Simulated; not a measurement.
Input:

Input:
```yaml
crystal:
  lattice:
    - [-2.2345633425, 2.2345633425, 2.2345633425]
    - [2.2345633425, -2.2345633425, 2.2345633425]
    - [2.2345633425, 2.2345633425, -2.2345633425]
  atoms:
    - { symbol: C, position: [0.5, 0.0, 0.312997924] }
    - { symbol: C, position: [0.687002076, 0.5, 0.0] }
    - { symbol: C, position: [0.312997924, 0.5, 0.0] }
    - { symbol: C, position: [0.0, 0.687002076, 0.5] }
    - { symbol: C, position: [0.0, 0.312997924, 0.5] }
    - { symbol: C, position: [0.5, 0.0, 0.687002076] }
    - { symbol: C, position: [0.187002076, 0.187002076, 0.187002076] }
    - { symbol: C, position: [0.812997924, 0.812997924, 0.812997924] }
kpoints:
  mp_grid: { grid: [9, 9, 9] }
  band_path:
    path:
      - [[0.0, 0.0, 0.0], [0.5, -0.5, 0.5], [0.0, 0.0, 0.5], [0.0, 0.0, 0.0], [0.25, 0.25, 0.25], [0.5, -0.5, 0.5]]  # Γ-H-N-Γ-P-H
      - [[0.25, 0.25, 0.25], [0.0, 0.0, 0.5]]  # P-N
      - [VBM, CBM]
    npoints: 18
hamiltonian:
  xc: r2scan
  pseudopotentials: { kind: paw }
scf:
  n_extra_bands: 16
  convergence: { dr2_threshold: 0.0000000001 }
  occupations: { method: fixed }
checkpoint: { write: static.run }
output:
  forces: true
  stress: true
  eigenvalues: true
  cutoff_correction: 700 eV
  dos:
    e_range: [-15.0, 12.0]
    de: 0.05
    nscf_kmesh: { grid: [13, 13, 13] }
    projected: { site_lists: { cell: [C] } }
```

Output (shortened):

```
Pseudopotential: C, paw, valence charge 4
Functional definition: r2SCAN
Crystal: 8 atoms, lattice volume = 44.631 Å³
Basis set: ecut = 500 eV, 1157 PW (Γ), exchange–correlation on 120×120×120 points (64 copies of the dense FFT grid, shifted against one another)
Bands: 32, of which v1, the nominal top of the filled ones, is band 16 counted from 1 (15 counted from 0)
Symmetry: 24 space group operations
Space group: Ia-3 (ITA 206), of the structure as read, at distance tolerance 3.5e-5 Å
k-points: 45 of 729
SCF iter   1: F=—  HF=-2006.364325 eV  |F-HF|=—  |Δ(HF+E_count)|=         —  Δρ=1.23e-2  dr2=2.69e-2  dr2_τ=1.34e0  ethr=1.77e-3  ⟨swp⟩=5.0  Hψ=5799  notcnv=0  defer=621
preconditioner: auto → none
SCF iter   2: F=—  HF=-2006.612018 eV  |F-HF|=—  |Δ(HF+E_count)|=   2.48e-1  Δρ=6.64e-3  dr2=6.05e-3  dr2_τ=4.36e-4  ethr=8.41e-5  ⟨swp⟩=2.0  Hψ=2619  notcnv=0  defer=623
SCF iter   3: F=—  HF=-2006.612284 eV  |F-HF|=—  |Δ(HF+E_count)|=   2.66e-4  Δρ=3.88e-4  dr2=2.38e-5  dr2_τ=1.93e-5  ethr=1.89e-5  ⟨swp⟩=3.0  Hψ=1794  notcnv=0  defer=625
SCF iter   4: F=—  HF=-2006.612314 eV  |F-HF|=—  |Δ(HF+E_count)|=   3.02e-5  Δρ=8.62e-5  dr2=7.66e-7  dr2_τ=1.67e-7  ethr=7.45e-8  ⟨swp⟩=2.1  Hψ=1576  notcnv=0  defer=593
SCF iter   5: F=—  HF=-2006.612316 eV  |F-HF|=—  |Δ(HF+E_count)|=   2.18e-6  Δρ=1.56e-5  dr2=2.41e-8  dr2_τ=2.84e-9  ethr=2.39e-9  ⟨swp⟩=2.0  Hψ=1718  notcnv=0  defer=500
SCF iter   6: F=-2006.612316 eV  HF=-2006.612316 eV  |F-HF|=3.00e-11  |Δ(HF+E_count)|=   5.40e-8  Δρ=3.20e-7  dr2=1.48e-11  dr2_τ=2.35e-12  ethr=1.00e-12  ⟨swp⟩=10.0  Hψ=9463  notcnv=0
SCF 1 converged in 6 iterations: F = -2006.612316 eV  dr2 = 1.48e-11
NSCF: frozen V_eff on 18 k-points
NSCF: frozen V_eff on 18 k-points
NSCF: frozen V_eff on 18 k-points
NSCF: frozen V_eff on 15 k-points
NSCF: frozen V_eff on 3 k-points
NSCF: frozen V_eff on 2 k-points
NSCF: frozen V_eff on 2 k-points
NSCF: frozen V_eff on 2 k-points
NSCF: frozen V_eff on 2 k-points
NSCF: frozen V_eff on 129 k-points
NSCF: frozen V_eff on 119 k-points
SCF converged after 6 iterations
Free energy (F): -2006.612316 eV
Harris-Foulkes:  -2006.612316 eV  (|F-HF|=3.00e-11)
Internal energy: -2006.612316 eV  (E = F + TS)
E sigma→0 (E₀):  -2006.612316 eV
Estimated correction to a cutoff of 700 eV: -0.015024 eV
Fermi energy:    13.424187 eV
--- Per-component energies (eV) ---
  E_band       = 138.989418
  E_kinetic    = 728.842519
  E_local      = -427.372884  (includes V_loc(G=0)·N_el)
  E_nonlocal   = 210.553392
  E_hartree    = 88.388332
  E_xc         = -381.328192
  E_vxc        = -526.474627  (∫ρ·V_xc dr)
  E_paw        = -804.539719  (= ΣΔE_a)
  E_vpaw       = -50.905480  (= ΣTr[D̂ρ^β])
  E_aug_tail   = 0.000038  (compensation charges beyond the density's cutoff)
  E_vtau       = 27.569779  (kinetic-family band-sum trace: ∫τ·v_τ [+ j·A + Jᵃ·Aᵃ] dr)
  E_ewald      = -1420.957612
  E_core_change = -0.198190  (= ΣΔE_core)
  E_smearing   =  0.000000  (= −TS)
  E_closure    =  0.000000  (closes the sum)
  Σ components = -2006.612316   (vs F -2006.612316, Δ=0.00e0)
  [band-id]    e_kinetic+e_local+e_nonlocal+2·e_hartree+e_vxc+e_vpaw+e_augmentation_tail+e_vtau = 138.989401   (vs E_band 138.989418, Δ=-1.68e-5)
--- Forces (eV/Å), atoms counted from 1 ---
  atom   1  C     -0.00022051    -0.00022051     0.00022051
  atom   2  C     -0.00022051     0.00022051     0.00022051
  atom   3  C      0.00022051    -0.00022051    -0.00022051
  atom   4  C      0.00022051    -0.00022051     0.00022051
  atom   5  C     -0.00022051     0.00022051    -0.00022051
  atom   6  C      0.00022051     0.00022051    -0.00022051
  atom   7  C      0.00022051     0.00022051     0.00022051
  atom   8  C     -0.00022051    -0.00022051    -0.00022051
  max |Σ_I F_I| component: 4.28e-17 eV/Å
--- Stress (GPa, compression-positive) ---
       -0.018354       0.000000       0.000000
        0.000000      -0.018354       0.000000
        0.000000       0.000000      -0.018354
  P = ⅓ Tr σ = -0.0184 GPa (-0.184 kbar)
--- Band table (eV; the first three rows and the last of 45) ---
  k-point 0: bands = ["-9.2032", "0.2264", "0.2264", "0.2264", "1.6817", "3.1322", "3.1322", "3.1322", "3.9003", "3.9003", "6.6251", "6.6251", "6.6251", "10.7246", "11.4739", "11.4739", "19.1237", "19.1237", "19.1237", "22.4128", "22.4128", "22.4128", …
  k-point 1: bands = ["-9.0508", "-0.6042", "-0.1345", "-0.1164", "1.9117", "2.8414", "3.3149", "3.7171", "3.7548", "4.2571", "7.0762", "7.1526", "7.4611", "10.4031", "10.9067", "11.3816", "19.1071", "19.2571", "19.7105", "21.7486", "21.9874", "22.2981", …
  k-point 2: bands = ["-8.5948", "-2.2275", "-0.7296", "-0.7104", "1.9198", "2.2889", "3.7537", "3.8792", "5.0084", "5.2696", "7.9845", "8.3244", "9.0790", "9.4151", "9.6537", "11.4254", "18.8543", "19.0425", "20.4155", "20.9043", "21.7776", "22.1169", …
  k-point 44: bands = ["-4.7394", "-4.1915", "-4.1914", "-1.3530", "-1.3508", "-0.8186", "3.8425", "6.7335", "6.7528", "7.3594", "9.2388", "9.5096", "9.6184", "13.1494", "13.4202", "13.4242", "16.4610", "20.7318", "21.2436", "21.4847", "21.7739", "21.8627", …
```

Cost: very roughly 25 core-seconds on shared cores.

The start of the workflow was typed in or built on a structure type; the cell is carbon in the BC8 structure, a predicted high-pressure phase, here at about zero pressure. It is not the phase usual at ambient conditions (space group No. 194, 227). Symmetry was held in the r²SCAN relaxation; its stability against distortions is not shown here.

Potentials: the later of the program's two PAW sets.

The program is a plane-wave DFT code.
